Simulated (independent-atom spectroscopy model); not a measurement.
X-ray reflectivity of Pd / ZrO₂ / Ga₂O₃ / GaN

Calculated: specular X-ray reflectivity by Parratt recursion with Névot-Croce roughness and Henke factors; no beam divergence or background; θ is the grazing angle of incidence, not 2θ. Photon energy 8047.8 eV; layers from the top.

| layer | density (g/cm³) | thickness (nm) | roughness of its top (nm) |
| --- | --- | --- | --- |
| Pd | 10.51 | 3.79 | 0.13 |
| ZrO₂ | 5.49 | 3.59 | 0.84 |
| Ga₂O₃ | 5.79 | 1.96 | 0.24 |
| GaN | 6.15 | substrate | 0.62 |

```tsv
θ (°)	log₁₀ R
0.1	-0.02
0.15	-0.03
0.2	-0.04
0.25	-0.06
0.3	-0.09
0.35	-0.38
0.4	-0.64
0.45	-0.79
0.5	-0.93
0.55	-1.07
0.6	-1.22
0.65	-1.37
0.7	-1.54
0.75	-1.71
0.8	-1.89
0.85	-2.06
0.9	-2.23
0.95	-2.39
1	-2.55
1.05	-2.70
1.1	-2.84
1.15	-2.96
1.2	-3.07
1.25	-3.15
1.3	-3.20
1.35	-3.24
1.4	-3.28
1.45	-3.32
1.5	-3.35
1.55	-3.39
1.6	-3.43
1.65	-3.47
1.7	-3.52
1.75	-3.56
1.8	-3.62
1.85	-3.67
1.9	-3.74
1.95	-3.80
2	-3.87
2.05	-3.93
```

The reflectivity stays below one half from 0.35° on. Away from its ends the grid shows no minima deeper than 0.02 in log₁₀ R, and log₁₀ R is -3.9 at 2.05°.
